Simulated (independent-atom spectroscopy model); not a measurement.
# Photoelectron survey of Sn

Material: Sn, density 7.31 g/cm³ (nominal value). Simulated survey. Each area is atoms × Dirac-Hartree-Slater cross section × dipole angular factor (unpolarised light) × TPP-2M mean free path, with flat transmission and tabulated elemental binding energies, so there are no chemical shifts. The TPP-2M gap parameter is set to 0, which shortens the paths if the solid is an insulator. Listed are full shells bound by more than 14 eV, with kinetic energy above 150 eV and area above 1 % of the strongest (a doublet is listed only if both partners pass the cuts on binding and kinetic energy, and then whole if its stronger partner passes 1 %); Auger lines and the 2s levels of N, O and F are left out, and shallow levels are bands in real solids.

Conditions: photon energy 1486.7 eV, 45° between source and analyser.

Peaks as binding energy (eV) (assignment, relative intensity): 23.9 (Sn 4d5/2, 14.3), 24.9 (Sn 4d3/2, 9.9), 83.6 (Sn 4p, 21.9), 137.1 (Sn 4s, 6.1), 484.9 (Sn 3d5/2, 100.0), 493.2 (Sn 3d3/2, 68.6), 714.6 (Sn 3p3/2, 50.9), 756.5 (Sn 3p1/2, 24.0), 884.7 (Sn 3s, 14.1).
